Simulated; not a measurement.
Values for one crystal, relaxed and computed with plane-wave PAW PBEsol; other levels are named.

* **Volume per atom**: 30.63 Å³
* **Electronic character**: metallic (no gap)
* **Pressure derivative B′**: 2.6
* **Bulk modulus (Birch–Murnaghan fit)**: 14.8 GPa
* **Density of states at the Fermi level**: 2.1 states/eV per atom (mean over ±0.08 eV)
* **Zone-centre stability**: no imaginary mode at Γ

Task: Which compound is it?
A) Y, diamond
B) Sn, diamond
C) Sc, diamond
D) La, diamond

Result: C, Sc, diamond

Space group Fd-3m (diamond). The start of the workflow was typed in or built on a structure type; neither database checked (COD, Materials Project) lists it. It is not the phase usual at ambient conditions (space group No. 194). The cell was relaxed with PBEsol under the symmetry of its start. The run is not spin-polarised. The volume moved by -23 % from the start of the relaxation.

Potentials: the earlier of the program's two PAW sets. The files were generated under PBE; for other functionals the program regenerates the frozen cores, and for LDA and PBEsol the local potential too.
